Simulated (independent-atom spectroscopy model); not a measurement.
**X-ray reflectivity of ZnO / Al₂O₃**

Simulated: specular X-ray reflectivity by Parratt recursion with Névot-Croce roughness and Henke factors; no beam divergence or background; θ is the grazing angle of incidence, not 2θ. Photon energy 8047.8 eV; layers from the top.

```
layer  density (g/cm³)  thickness (nm)  roughness of its top (nm)
  ZnO             4.88            14.2                       0.96
Al₂O₃             3.95       substrate                       0.57
```

```csv
θ (°),log₁₀ R
0.1,-0.01
0.15,-0.01
0.2,-0.02
0.25,-0.03
0.3,-0.29
0.35,-0.87
0.4,-1.49
0.45,-1.89
0.5,-2.02
0.55,-2.18
0.6,-2.44
0.65,-2.79
0.7,-3.06
0.75,-3.15
0.8,-3.21
0.85,-3.35
0.9,-3.61
0.95,-3.95
1,-4.18
1.05,-4.19
1.1,-4.21
1.15,-4.35
1.2,-4.63
1.25,-5.05
1.3,-5.31
1.35,-5.22
1.4,-5.18
1.45,-5.30
1.5,-5.62
1.55,-6.18
1.6,-6.64
1.65,-6.30
1.7,-6.15
1.75,-6.24
1.8,-6.57
1.85,-7.27
1.9,-8.89
1.95,-7.38
2,-7.11
2.05,-7.16
2.1,-7.43
2.15,-7.98
2.2,-8.59
2.25,-8.20
2.3,-7.98
2.35,-8.01
2.4,-8.21
2.45,-8.53
2.5,-8.79
2.55,-8.80
2.6,-8.75
2.65,-8.79
2.7,-8.94
```

The reflectivity stays below one half from 0.35° on. Away from its ends the grid shows 5 minima deeper than 0.02 in log₁₀ R, and log₁₀ R is -8.9 at 2.7°.
